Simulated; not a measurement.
# From formation energies to a reaction energy: In2GaP3

Level of theory: DFT PBE, scalar-relativistic, plane waves, PAW. All cells share a 420 eV cutoff and Γ-centred k meshes spaced at most about 0.3 Å⁻¹ (about 0.25 or finer for metals, 2π included). No spin polarisation.

The zero of energy is the elements' standard structures at the same level; no fitted shifts are applied. The references include black phosphorus.

These are static total energies at zero pressure. The reference form of P is held partly by dispersion forces, which this level lacks.

A trial structure of In2GaP3 (reached from: In and Ga ordered on rock salt sites; relaxed: space group P-3m1 (No. 164), a = 3.834 Å, c = 9.358 Å) has a formation energy of 0.008 eV/atom. At its composition the lowest mixture among the elements and 6 reference phases computed alike (others may be missing) consists of these:

```csv
phase,source,ΔE_f (eV/atom)
GaP (F-43m),Materials Project,-0.432
InP (F-43m),Materials Project,-0.245
```

Question: Write the balanced decomposition and find its energy per atom, per formula unit and per mole of formula units.

Answer: Balancing In, Ga and P gives In2GaP3 → GaP + 2 InP. The left side holds 6 atoms, and the products take 2/6 (GaP) and 4/6 (InP) of them. The mixture therefore lies at 2/6 × (-0.432) + 4/6 × (-0.245) = -0.307 eV/atom. The reaction energy is -0.307 − (0.008) = -0.315 eV/atom. Times 6 atoms that is -1.890 eV per In2GaP3, and times 96.485 it is -182 kJ per mole of In2GaP3. Decomposition is downhill, so the trial structure is unstable against this mixture.
